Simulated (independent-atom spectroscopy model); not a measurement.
## Li₆CoNi₅O₁₂: ion backscattering

Material: Li₆CoNi₅O₁₂, density 4.547 g/cm³ (from a DFT-relaxed cell). Simulated ion backscattering from a thin film (Rutherford cross sections with L'Ecuyer screening, mean atomic weights, no energy loss or resonances); ideal resolution, and atoms about as light as the ion give no peak.

Conditions: 2.3 MeV ⁴He ions, scattering angle 165°.

```
energy (keV)  assignment  relative intensity  kinematic factor  cross section (b/sr)
         172          Li                0.64            0.0750               0.00416
         842           O                17.5            0.3659                0.0572
        1758          Ni               100.0            0.7645                 0.785
        1760          Co                18.6            0.7653                 0.730
```
